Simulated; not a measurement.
An input:

Input:
```yaml
crystal:
  lattice:
    - [3.9572741446, 0.0, 0.0]
    - [0.0, 3.9572741446, 0.0]
    - [0.0, 0.0, 8.1793367352]
  atoms:
    - { symbol: Ba, position: [0.0, 0.0, 0.01452909] }
    - { symbol: O, position: [0.5, 0.5, 0.9908399975] }
    - { symbol: Ti, position: [0.5, 0.5, 0.2782630267] }
    - { symbol: O, position: [0.5, 0.0, 0.2584547676] }
    - { symbol: O, position: [0.0, 0.5, 0.2584547676] }
    - { symbol: Sr, position: [0.0, 0.0, 0.518807665] }
    - { symbol: O, position: [0.5, 0.5, 0.4995264101] }
    - { symbol: Ti, position: [0.5, 0.5, 0.7648441911] }
    - { symbol: O, position: [0.5, 0.0, 0.7417415422] }
    - { symbol: O, position: [0.0, 0.5, 0.7417415422] }
kpoints:
  mp_grid: { grid: [7, 7, 4] }
  band_path:
    path:
      - [[0.0, 0.0, 0.0], [0.0, 0.5, 0.0], [0.5, 0.5, 0.0], [0.0, 0.0, 0.0], [0.0, 0.0, 0.5], [0.0, 0.5, 0.5], [0.5, 0.5, 0.5], [0.0, 0.0, 0.5]]  # Γ-X-M-Γ-Z-R-A-Z
      - [[0.0, 0.5, 0.0], [0.0, 0.5, 0.5]]  # X-R
      - [[0.5, 0.5, 0.0], [0.5, 0.5, 0.5]]  # M-A
      - [VBM, CBM]
    npoints: 12
basis: { xc_grid: 2 }
hamiltonian:
  xc: pbe
  pseudopotentials: { paw: { folder: ./paw }, kind: paw }
scf:
  n_extra_bands: 20
  convergence: { dr2_threshold: 0.0000000001 }
  occupations: { method: fixed }
checkpoint: { write: static.run }
output:
  forces: true
  stress: true
  eigenvalues: true
  cutoff_correction: 700 eV
  dos:
    e_range: [-15.0, 12.0]
    de: 0.05
    nscf_kmesh: { grid: [11, 11, 5] }
    projected: { site_lists: { cell: [Ba, O, Sr, Ti] } }
```

### Question
How many symmetry operations and irreducible k-points will the run report?

### Answer
8 operations, 30 of 196 k-points.

### Question
With a cutoff of 420 eV, how many plane waves at Γ?

### Answer
2507.

It took about 4 core-minutes (a rough figure) on shared server cores.

Space group P4mm. The start of the workflow was typed in or built on a structure type; neither database checked (COD, Materials Project) lists it. Whether it is the stable phase at ambient conditions was not checked. The cell was relaxed with PBE under the symmetry of its start; its stability against distortions is not shown here. No spin polarisation was allowed. Scalar-relativistic: spin–orbit coupling is off unless named, which matters more the heavier the elements.

Potentials: the earlier of the program's two PAW sets.

The program is a plane-wave DFT code.
